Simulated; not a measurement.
AlPt3C (anti-perovskite, Pm-3m), DFT-PBE with PAW potentials, all energies at zero smearing, with the estimated change up to a 700 eV cutoff added, with one set of potentials and settings (totals compare only within such a set). Cell of 5 atoms (1 Al, 3 Pt, 1 C): -38361.574 eV.

```tsv
element	reference phase	E (eV/atom)
Al	Fm-3m, 1 atoms in the cell	-537.5055
Pt	Fm-3m, 1 atoms in the cell	-12524.7059
C	P6_3/mmc, 4 atoms in the cell	-250.9463
```

Formation energy per atom, worked out: (-38361.574 − 1×(-537.5055) − 3×(-12524.7059) − 1×(-250.9463))/5 = 0.199 eV/atom (19 kJ per mol of atoms), at 0 K, without zero-point energy or fitted corrections.

The start of the workflow was typed in or built on a structure type; neither database checked (COD, Materials Project) lists it. Its standing as an ambient phase is unchecked. The cell was relaxed with PBE under the symmetry of its start; whether a distortion lowers the energy is not shown. No spin polarisation was allowed. Its formation energy is positive at this level, so the cell may be metastable or incomplete. The references are the lowest solids computed at this level, not always the standard phases. Spin–orbit coupling is left out wherever it is not named.

Potentials: the earlier of the program's two PAW sets.
